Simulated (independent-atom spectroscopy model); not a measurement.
# Neutron scattering length density of Pd₄S

Material: Pd₄S, density 10.164 g/cm³ (from a DFT-relaxed cell). Computed from tabulated neutron scattering lengths and cross sections; absorption goes as the wavelength, and magnetic scattering is left out.

Wavelength 2.36 Å.

```
Scattering length density                                : 3.54 × 10⁻⁶ Å⁻²
Critical q                                               : 0.0133 Å⁻¹
Absorption coefficient                                   : 0.494 cm⁻¹
Incoherent coefficient                                   : 0.00507 cm⁻¹
N × coherent cross section (no crystal structure)        : 0.248 cm⁻¹
1/e length, absorption and incoherent                    : 20.0 mm
X-ray scattering length density at Cu Kα (rₑNΣf₁, Henke) : 75.8 × 10⁻⁶ Å⁻²
```
